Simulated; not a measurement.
## Stress against strain in Rh

```xyz
1
Lattice="0.0000 1.9016 1.9016 1.9016 0.0000 1.9016 1.9016 1.9016 0.0000" Properties=species:S:1:pos:R:3 pbc="T T T"
Rh    0.0000    0.0000    0.0000
```

The cell comes from COD entry 9008482, which wasn't checked; take it as a given geometry.

The calculation used DFT, PBEsol, all-electron LAPW, scalar-relativistic.

The runs use a Γ-centred 16×16×16 k mesh, Fermi–Dirac smearing of 0.08 eV, basis error target 1 meV/atom, no spin polarisation.

The strain is applied along the Cartesian axes of the cell as listed (the other components stay zero). Fractional coordinates are held (clamped ions).

σ is the change of stress from the unstrained cell, whose pressure is -4.89 GPa (positive in compression); in σ tension is positive, so slopes are stress–strain coefficients at that pressure. In a metal the k mesh adds noise.

Only quantities that a quadratic follows smoothly over the whole series are listed; rougher ones are left out.

```tsv
εzz	σzz (GPa)	σxx (GPa)
-0.0300	-14.28	-6.38
-0.0200	-9.21	-4.08
0.0000	0.00	0.00
0.0100	4.17	1.80
0.0200	8.06	3.46
0.0300	11.68	4.98
```

Q: Fit the series and read off the stiffness at zero strain.

A: Least-squares fits y = p0 + p1 x + p2 x² to the rows give σzz (GPa): p1 = 432, p2 = -1400; σxx (GPa): p1 = 189, p2 = -770. So C11 = 432 GPa and C12 = 189 GPa, which gives B = (C11 + 2 C12)/3 = 270 GPa.

Q: One run, at εzz = -0.0100, is withheld. Predict its row.

A: The fits give -4.47, -1.97; the run gave -4.46, -1.96.

Cost: 7 timed runs behind this took 19 to 34 s of wall time each (median 33 s), on one thread of Arm Neoverse V1. Launch command: `dft run input.yaml --threads 1 --pin off --max-ram 3072MiB --backend cpu --events-out ev --progress --plain --runs-dir out`. The hosts were shared, and the program was a development build.
